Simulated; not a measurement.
One crystal and one scan (energy over volume and axial ratio) at two levels, PBE-D3(BJ) (plane waves to 420 eV, PAW, scalar-relativistic) and r2SCAN+rVV10 (plane waves to 500 eV, PAW, scalar-relativistic), each from its own relaxed cell and on its own mesh. The cell shown is that of PBE-D3(BJ).

hypothetical CeO$_{2}$ (CdI2 type)

```
CeO2
1.0
    3.60166     0.00000     0.00000
   -1.80083     3.11913     0.00000
    0.00000     0.00000     4.52302
Ce O
1 2
Direct
  0.00000   0.00000   0.00000
  0.33333   0.66667   0.20033
  0.66667   0.33333   0.79967
```

Grid over V/V₀ and (c/a)/(c/a)₀, subscript 0 meaning the relaxed cell; the conventional c axis lies along z; no internal relaxation.

Energies are smeared free energies. CeO2 is run without spin polarisation. CeO2 was placed on the CdI2 prototype; in this space group it isn't among the measured cells at hand, so it is a hypothetical phase, unless it forms under other conditions; the measured ambient cells at hand have space group No. 225. CeO2 was relaxed with its symmetry unable to fall. The PAW data are the program's earlier set. The filling of the f shell was not checked against other fillings, so treat energies with care. As the atoms are clamped, bonds stretch with the cell, which overstates energies and stresses. Percentages come from the unrounded values. Both scans cover V/V₀ from 0.920 to 1.080 and (c/a)/(c/a)₀ from 0.920 to 1.080.

Results of PBE-D3(BJ):

Lattice constant a (Å): 3.602
Lattice constant c (Å): 4.523
Relaxed volume (Å³/atom): 16.94
Modulus against c/a change at fixed volume, (3/4V)·∂²E/∂(ln c/a)² (fit, atoms clamped) (GPa): 66

Problem. Estimate the r2SCAN+rVV10 values.

Solution. 
| quantity | r2SCAN+rVV10 | PBE-D3(BJ) − r2SCAN+rVV10 |
|---|---|---|
| Lattice constant a (Å) | 3.595 | +0.007 (+0.2 %) |
| Lattice constant c (Å) | 4.407 | +0.116 (+2.6 %) |
| Relaxed volume (Å³/atom) | 16.44 | +0.50 (+3.0 %) |
| Modulus against c/a change at fixed volume, (3/4V)·∂²E/∂(ln c/a)² (fit, atoms clamped) (GPa) | 71 | -5 (-7 %) |

PBE-D3(BJ) gives the higher value for: lattice constant c; relaxed volume. PBE-D3(BJ) gives the lower value for: modulus against c/a change at fixed volume. They agree on: lattice constant a (within 0.2 %).

(A scan under strain: stresses follow from slopes of the energy per volume, elastic moduli from its curvatures.)
